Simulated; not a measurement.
Starting cell, MgF₂ (rutile):

```xyz
12
Lattice="9.1110 0.0000 0.0000 4.5555 4.5555 0.0000 0.0000 0.0000 3.0120" Properties=species:S:1:pos:R:3 pbc="T T T"
Mg     2.2777     2.2777     1.5060
Mg     6.8332     2.2777     1.5060
Mg     0.0000     0.0000     0.0000
Mg     4.5555     0.0000     0.0000
F      3.6580     0.8975     1.5060
F      8.2134     0.8975     1.5060
F     10.0085     3.6580     1.5060
F      5.4530     3.6580     1.5060
F      1.3802     1.3802     0.0000
F      5.9357     1.3802     0.0000
F      3.1753     3.1753     0.0000
F      7.7307     3.1753     0.0000
```

The atoms are displaced by Q × the pattern below (from a DFPT mode at M = (0.5, 0.5, 0.0), largest move 1; Q in Å), at fixed cell. It is one choice among 2 degenerate patterns. (q is in reciprocal vectors of the primitive cell; the cell shown is doubled to hold the pattern.)

```csv
atom,x,y,z
Mg1,-0.991,0.132,0.000
Mg2,0.991,-0.132,0.000
Mg3,0.072,-0.985,0.000
Mg4,-0.072,0.985,0.000
F5,-0.294,0.697,0.000
F6,0.294,-0.697,0.000
F7,-0.294,0.697,0.000
F8,0.294,-0.697,0.000
F9,-0.650,-0.154,0.000
F10,0.650,0.154,0.000
F11,-0.650,-0.154,0.000
F12,0.650,0.154,0.000
```

Calculation: LDA (plane waves to 420 eV, PAW, scalar-relativistic). k mesh 7×7×11 (Γ-centred), Fermi-Dirac smearing 0.05 eV. The energy includes the smearing's −TS. MgF2 was relaxed with its symmetry unable to fall. The relaxation of MgF2 began in Pnnm and ended in this group. ΔE is measured from the undisplaced structure.

```json
[
 {"Q (Å)": "-0.180", "ΔE (meV/cell)": "128.1"},
 {"Q (Å)": "-0.150", "ΔE (meV/cell)": "88.3"},
 {"Q (Å)": "-0.120", "ΔE (meV/cell)": "56.2"},
 {"Q (Å)": "-0.090", "ΔE (meV/cell)": "31.5"},
 {"Q (Å)": "-0.060", "ΔE (meV/cell)": "withheld"},
 {"Q (Å)": "-0.030", "ΔE (meV/cell)": "3.5"},
 {"Q (Å)": "0.000", "ΔE (meV/cell)": "0.0"},
 {"Q (Å)": "0.030", "ΔE (meV/cell)": "3.5"},
 {"Q (Å)": "0.060", "ΔE (meV/cell)": "withheld"},
 {"Q (Å)": "0.090", "ΔE (meV/cell)": "31.5"},
 {"Q (Å)": "0.120", "ΔE (meV/cell)": "56.2"},
 {"Q (Å)": "0.150", "ΔE (meV/cell)": "88.3"},
 {"Q (Å)": "0.180", "ΔE (meV/cell)": "128.1"}
]
```

Question: Fit an even polynomial form (powers 2, 4) to the given rows and predict ΔE at Q = 0.060.

Answer: Least squares on the 11 given rows: ΔE = (3863)·Q² + (2802)·Q⁴, in meV/cell with Q in Å; root-mean-square residual 0.02 meV/cell. At 0.060 the fit gives 13.9 meV/cell; the calculation gives 13.9 meV/cell, the same to the digits shown. The quadratic term alone would give 13.9 meV/cell.

(For displaced atoms, the force is minus the slope of the energy, and its curvature is a force constant, which sets phonon frequencies.)
